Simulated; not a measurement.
**Data sheet: CoO (DFT)**

CoO:
```yaml
crystal:
  lattice:
    - [2.92214, 0.00000, 0.00000]
    - [-1.46107, 2.53065, 0.00000]
    - [0.00000, 0.00000, 5.10641]
  atoms:
    - { symbol: Co, position: [0.00000, 0.00000, 0.00000] }
    - { symbol: Co, position: [0.00000, 0.00000, 0.50000] }
    - { symbol: O, position: [0.33333, 0.66667, 0.25000] }
    - { symbol: O, position: [0.66667, 0.33333, 0.75000] }
```
The run is spin-polarised; directions of the spins, atom by atom: ↑ ↓ 0 0.

Space group P6_3/mmc (No. 194), NiAs type; conventional cell a = b = 2.922 Å, c = 5.106 Å, α = β = 90.00°, γ = 120.00°.

Method: the unnamed program at the r²SCAN level (PAW). The cell and atoms are relaxed at this level. Other levels are named where they apply.

**Cell and energy**

| Item | Result |
|---|---|
| Volume per atom | 9.44 Å³ |
| Density | 6.59 g/cm³ |
| Formation energy from the elements (no fitted shifts) | -978 meV/atom |

**Electronic structure**

| Quantity | Result |
|---|---|
| Band gap | 0.31 eV (indirect) |
| Valence-band maximum | at M |
| Conduction-band minimum | at A |
| Smallest direct gap on the standard path | 1.05 eV |
| Electron effective mass | 1.1, 1.3, 1.3 mₑ (principal values) |

**Magnetism**

| Property | Result |
|---|---|
| Magnetic order | antiferromagnetic |
| Net moment | 0.00 μB per atom |

**Mechanics**

| Property | Result |
|---|---|
| Bulk modulus (Birch–Murnaghan fit) | 193 GPa |
| Pressure derivative B′ | 4.3 |

**Charges**

| Quantity | Value |
|---|---|
| Bader charges | Co +1.28, O -1.28 e |

The start of the workflow was typed in or built on a structure type; neither database checked (COD, Materials Project) lists it. It is not the phase usual at ambient conditions (space group No. 225). The cell was relaxed with r²SCAN under the symmetry of its start, as lowered by the spin order; whether a distortion lowers the energy is not shown. Spin order of the final state: antiferromagnetic, chosen from 5 collinear starts compared on coarse meshes (ties went to the first, and starts can fall back to one state), not a proven ground state. Other orbital occupations within this spin state were not tried. No Hubbard U is applied. Point labels and valley counts follow the cell and symmetry of the run, lower than the named group. The references are the lowest solids computed at this level, not always the standard phases (solids in place of the gases).

Potentials: the earlier of the program's two PAW sets. The files were generated under PBE; for other functionals the program regenerates the frozen cores, and for LDA and PBEsol the local potential too.
